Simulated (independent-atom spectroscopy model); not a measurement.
Calculated: specular X-ray reflectivity by Parratt recursion with Névot-Croce roughness and Henke factors; no beam divergence or background; θ is the grazing angle of incidence, not 2θ. Photon energy 6930.3 eV (λ = 1.7890 Å).

Q: A film of Zr lies on InP (density 4.81 g/cm³, roughness 0.37 nm). What thickness, density and surface roughness give this curve?

```
θ (°)  log₁₀ R
 0.09    -0.02
 0.13    -0.02
 0.17    -0.03
 0.21    -0.04
 0.25    -0.05
 0.29    -0.07
 0.33    -0.10
 0.37    -0.17
 0.41    -0.54
 0.45    -0.93
 0.49    -1.15
 0.53    -1.59
 0.57    -1.53
 0.61    -1.69
 0.65    -2.08
 0.69    -2.08
 0.73    -2.04
 0.77    -2.29
 0.81    -2.59
 0.85    -2.48
 0.89    -2.46
 0.93    -2.71
 0.97    -2.97
 1.01    -2.84
 1.05    -2.80
 1.09    -3.02
 1.13    -3.30
 1.17    -3.18
 1.21    -3.10
 1.25    -3.27
 1.29    -3.57
 1.33    -3.52
 1.37    -3.38
 1.41    -3.49
 1.45    -3.79
 1.49    -3.84
 1.53    -3.66
 1.57    -3.69
 1.61    -3.96
 1.65    -4.13
```

A: The curve was made with thickness 28.9 nm, density 6.18 g/cm³ and roughness 0.4 nm. In a fit the fringe spacing fixes the thickness, the fringe contrast, and the critical angle where the film's is the higher one, the density, and the decay at high angle the roughness. Three successive clear minima on this grid, from 1.13° to 1.49°, give λ/(2Δsin θ) ≈ 28 nm without a refraction correction.
